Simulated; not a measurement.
Relaxed-ion elastic tensor of GeS in space group Pnma (No. 62; Ge on 4c, S on 4c) in GPa (Voigt order), PBE in a plane-wave PAW code; density 3.96 g/cm³, 21.96 Å³ per atom.

```
23.0  17.3   8.9   0.0   0.0   0.0
17.3  78.1  18.8   0.0   0.0   0.0
 8.9  18.8  30.8   0.0   0.0   0.0
 0.0   0.0   0.0  25.5   0.0   0.0
 0.0   0.0   0.0   0.0   9.9   0.0
 0.0   0.0   0.0   0.0   0.0  19.2
```

Problem. Is the crystal mechanically stable?

Solution. Yes: the smallest eigenvalue of C is 9.9 GPa.

Problem. Work out the Voigt, Reuss and Hill averages.

Solution. K_V = 24.6, K_R = 17.5, K_H = 21.1; G_V = 16.7, G_R = 13.3, G_H = 15.0 GPa.

Problem. Give Young's modulus, Poisson's ratio, Pugh's ratio and the universal anisotropy index.

Solution. E = 9KG/(3K + G) = 36.4 GPa; ν = 0.21; K/G = 1.40 (brittle by the Pugh limit of 1.75); A_U = 5G_V/G_R + K_V/K_R − 6 = 1.70.

Problem. Estimate the sound speeds and the Debye temperature.

Solution. v_l = √((K + 4G/3)/ρ) = 3220 m/s, v_t = √(G/ρ) = 1950 m/s, mean 2150 m/s; Θ = (h/k)(3n/4πV)^(1/3) v_m = 229 K.

Problem. Solve the Christoffel equation for the three sound speeds along x, y, z.

Solution. Eigenvalues of C_ijkl n_j n_l equal ρv². In km/s, slowest first: x 1.58, 2.20, 2.41; y 2.20, 2.54, 4.44; z 1.58, 2.54, 2.79.

Problem. How much does each axis shrink under pressure?

Solution. Linear compressibilities β_i = Σ_j S_ij (j = 1 to 3): x 35, y -0.38, z 23 per TPa.

The PBE relaxation kept the symmetry of its start. The volume moved by 57 % from the start of the relaxation.

Potentials: the later of the program's two PAW sets.
